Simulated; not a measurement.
NaHO in space group P2_1/m (No. 11; Na on 2e, H on 2e, O on 2e), PBEsol (plane waves, PAW), all energies at zero smearing, with the estimated change up to a 700 eV cutoff added, with one set of potentials and settings (totals compare only within such a set). Cell of 6 atoms (2 Na, 2 H, 2 O): -4107.681 eV.

```tsv
element	reference phase	E (eV/atom)
Na	P6_3/mmc, 2 atoms in the cell	-1475.8697
H	Cmce, 4 atoms in the cell	-15.6194
O	C2/m, 4 atoms in the cell, spin-polarised	-558.3554
```

Formation energy per atom, worked out: (-4107.681 − 2×(-1475.8697) − 2×(-15.6194) − 2×(-558.3554))/6 = -1.332 eV/atom (-129 kJ per mol of atoms), at 0 K, without zero-point energy or fitted corrections.

The workflow started from a Materials Project entry (that database holds measured and hypothetical structures alike); the Crystallography Open Database files this formula in space group No. 11, but the cells were not matched. Whether it is the stable phase at ambient conditions was not checked. The PBEsol relaxation kept the symmetry of its start; its stability against distortions is not shown here. The references are the lowest solids computed at this level, not always the standard phases (solids in place of the gases).

Potentials: the later of the program's two PAW sets.
